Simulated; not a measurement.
NbGe2P4:
```xyz
7
Lattice="3.5912 0.0000 0.0000 -1.7956 3.1101 0.0000 0.0000 0.0000 45.0000" Properties=species:S:1:pos:R:3 pbc="T T F"
P      0.0000     2.0734    17.7210
Ge     1.7956     1.0367    18.7595
P      1.7956     1.0367    21.0627
Nb     0.0000     0.0000    22.5000
P      1.7956     1.0367    23.9373
Ge     1.7956     1.0367    26.2405
P      0.0000     2.0734    27.2790
```
The layer is periodic in x and y and isolated along z.

Relaxed with r²SCAN+D4. Special points in fractions of this cell's reciprocal vectors: Γ (0.000, 0.000, 0.000); M (0.500, 0.000, 0.000); K (0.333, 0.333, 0.000).

Problem. List the band energies nearest the Fermi level at these points for DFT-r²SCAN+D4 with PAW potentials.

Solution. In eV from the Fermi level; about four levels below and three above (degenerate sets whole), none deeper than 8.9 eV; points with the same levels are listed once.

```csv
k,below,above
Γ,-0.91 -0.91 -0.82 -0.72 -0.72,0.50 2.61 2.68
M,-2.13 -1.09 -0.67 -0.32,1.74 1.86 2.36
K,-3.11 -1.71 -1.65 -1.58,0.77 1.57 1.79
```

Space group P-6m2 (MA2Z4 (prismatic core, outer Z over the empty site)-type). The layer was typed in or built on a layer type; whether it exists free-standing was not checked. The r²SCAN+D4 relaxation kept the symmetry of its start; whether a distortion lowers the energy is not shown. The workflow began spin-polarised and lost its moments. The cell computed holds one magnetic atom, so no antiferromagnetic order was within reach. Scalar-relativistic: spin–orbit coupling is off unless named, which matters more the heavier the elements.

Potentials: the later of the program's two PAW sets.
